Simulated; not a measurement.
A starting guess for MgSe:

```xyz
2
Lattice="1.9129 1.1044 3.2739 -1.9129 1.1044 3.2739 0.0000 -2.2088 3.2739" Properties=species:S:1:pos:R:3 pbc="T T T"
Mg     0.0000     0.0000     2.3336
Se     0.0000     0.0000     7.4880
```

Q: What pressure and largest force component does the unnamed program at the PBE level (PAW) find here?

A: 1.9 GPa and 0.52 eV/Å.

Q: Cell and atoms are relaxed under the start's symmetry. What changes?

A: The volume grows by 0.7 % and the energy changes by -40 meV/atom; space group Fm-3m (from R3m). Structure at the end of this first relaxation, on an 8×8×8 k-mesh:
```xyz
2
Lattice="1.9475 1.1244 3.1802 -1.9475 1.1244 3.1802 0.0000 -2.2488 3.1802" Properties=species:S:1:pos:R:3 pbc="T T T"
Mg     0.0000     0.0000     2.3851
Se     0.0000     0.0000     7.1555
```

Symmetry was held in the PBE relaxation.

Potentials: the later of the program's two PAW sets.
